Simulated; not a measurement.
**Profile along the O–Cd line in CdO (rock salt)**

CdO (rock salt), conventional cell a = 4.7061 Å, b = 4.7061 Å, c = 4.7061 Å, α = 90.00°, β = 90.00°, γ = 90.00°. The calculation uses the primitive cell of 2 atoms, to which meshes and values per cell refer.

Fields along a shortest O–Cd line of a {100} plane (2.35 Å), from O to Cd, interpolated on the slice's grid (step about 0.1 Å). These are r2SCAN (plane waves to 500 eV, PAW, scalar-relativistic) values and carry that method's errors. k mesh 12×12×12. These are valence fields of a PAW run, semicore shells included where kept as valence: close to a nucleus they are smooth pseudo fields. CdO was relaxed with its symmetry unable to fall.

```csv
distance from O (Å),valence electron density (e/Å³),electron localisation function
0.00,7.54,x
0.24,6.45,x
0.47,3.41,x
0.71,1.18,0.80
0.94,0.47,0.43
1.18,0.35,0.09
1.41,0.79,0.22
1.65,3.32,0.45
1.88,10.57,x
2.12,21.05,x
2.35,26.51,x
```

x: too close to a nucleus for the ELF to mean much.

Density on the O–Cd line (2.35 Å) at its density minimum, 1.1 Å from O: 0.34 e/Å³. ELF at that point: 0.1.
